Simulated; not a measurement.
The relaxed structure here is a generated cell of HfN: the first start was made by a random draw of sites in a space group, and the end was not matched to a known phase here, so it may be hypothetical. Known forms of HfN include space group No. 225.

The end point of a relaxation of HfN. Space group Fmm2 (No. 42). Calculation: PBEsol (plane waves to 420 eV, PAW, scalar-relativistic).

Space group Fmm2 (No. 42); a = 3.8003 Å, b = 10.9597 Å, c = 5.2963 Å, α = β = γ = 90.00°

```
atom  site  symmetry       x       y       z
----  ----  --------  ------  ------  ------
Hf      8c       m..  0.0000  0.3655  0.1105
N       8d       .m.  0.3178  0.0000  0.3995
```
(The calculation used a cell of 4 atoms; values per cell refer to that cell.)

```yaml
volume_per_atom: 13.79 Å³
density: 11.59 g/cm³
band_gap: no gap (metallic)
Density of states at the Fermi level: about 0.20 states/eV/atom (0.05 eV Fermi–Dirac broadening, 16×16×9 k-mesh)
shortest_distances: N–N 1.38 Å; Hf–N 2.21 Å; Hf–Hf 2.95 Å
k-mesh: 16×16×9
```

The relaxed cell holds bonded N–N pairs (1.38 Å). No spin polarisation in the result.

It was reached from a disturbed copy of a P6/mmm (No. 191) cell, against which it lies -0.92 eV/atom.
